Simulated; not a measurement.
A decomposition energy, worked out: HfH3

These are results of DFT PBE, scalar-relativistic, plane waves, PAW, not measurements. Settings: cutoff 420 eV, Γ-centred meshes spaced at most about 0.3 Å⁻¹, and about 0.25 Å⁻¹ or finer for metals (2π included), Gaussian smearing. No spin polarisation.

Formation energies are uncorrected and refer to the elements' standard structures at the same level (H₂ as a molecule).

These are static total energies at zero pressure. These runs have no spin–orbit coupling, which can matter for Hf. With hydrogen, zero-point motion can shift formation energies by some tens of meV/atom.

A trial structure of HfH3 (reached from: random cell; relaxed: space group P6/mmm (No. 191), a = 3.638 Å, c = 2.716 Å) has a formation energy of 0.244 eV/atom. At its composition the lowest mixture among the elements and 2 reference phases computed alike (others may be missing) consists of these:

| phase | source | ΔE_f (eV/atom) |
| --- | --- | --- |
| H2 (gas) | element | 0.000 |
| HfH2 (I4/mmm) | COD | -0.473 |

Problem. Write the balanced decomposition and find its energy per atom, per formula unit and per mole of formula units.

Solution. Balancing Hf and H gives 2 HfH3 → H2 + 2 HfH2. The left side holds 8 atoms, and the products take 2/8 (H2) and 6/8 (HfH2) of them. The mixture therefore lies at 2/8 × (0.000) + 6/8 × (-0.473) = -0.355 eV/atom. The reaction energy is -0.355 − (0.244) = -0.599 eV/atom. Times 4 atoms that is -2.396 eV per HfH3, and times 96.485 it is -231 kJ per mole of HfH3. Decomposition is downhill, so the trial structure is unstable against this mixture. Entropy of the gas would favour the products further at finite temperature.
